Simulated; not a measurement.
## Is this Zn₅S₃O₂ stable against decomposition?

Theory: DFT PBE, scalar-relativistic, plane waves, PAW. Settings: cutoff 420 eV, Γ-centred meshes spaced at most about 0.3 Å⁻¹ (2π included), Gaussian smearing. No spin polarisation.

Energies over the elements count from the elements' standard structures at the same level (O₂ as a molecule), with no fitted energy shifts.

All energies are static (0 K, no zero-point motion). The reference form of S is held partly by dispersion forces, which this level lacks.

The competitors are the elements and 13 reference phases of this chemical system (from databases or known types, among them S3O4, S8O, SO2, SO3, SO4, Zn3S2O9, Zn5O12, ZnO), relaxed at the same level; other known phases may be missing.

The candidate was reached from: a relaxed cell, shaken at random and relaxed again.

```cif
data_structure
_symmetry_space_group_name_H-M 'Imm2'
_symmetry_Int_Tables_number 44
_cell_length_a 3.6294
_cell_length_b 18.1778
_cell_length_c 5.0417
_cell_angle_alpha 90.000
_cell_angle_beta 90.000
_cell_angle_gamma 90.000
_cell_volume 332.62
loop_
_atom_site_label
_atom_site_type_symbol
_atom_site_symmetry_multiplicity
_atom_site_Wyckoff_symbol
_atom_site_fract_x
_atom_site_fract_y
_atom_site_fract_z
_atom_site_occupancy
Zn1 Zn 4 d 0.50000 0.18568 0.59636 1
Zn2 Zn 4 d 0.50000 0.40022 0.66890 1
Zn3 Zn 2 b 0.50000 0.00000 0.58871 1
S1 S 4 d 0.50000 0.30108 0.37824 1
S2 S 2 a 0.00000 0.00000 0.87744 1
O1 O 4 d 0.00000 0.40538 0.87342 1
```

The lowest competing mixture at this composition:

```json
{"phase": "ZnO", "space group": "P6_3mc (No. 186)", "source": "COD", "share of atoms": "0.4000", "ΔE_f (eV/atom)": "-1.424"}
{"phase": "ZnS", "space group": "F-43m (No. 216)", "source": "COD", "share of atoms": "0.6000", "ΔE_f (eV/atom)": "-0.822"}
```

Question: What are the hull's energy here, the candidate's formation energy and its margin?

Answer: The hull lies at -1.063 eV/atom, the weighted sum of the last column. The candidate has -0.989 eV/atom, which is 74 meV/atom above it. The candidate matches no cell in the subsets of the Crystallography Open Database and the Materials Project at hand. It is metastable at best. Whether it is a true minimum wasn't tested by phonons.
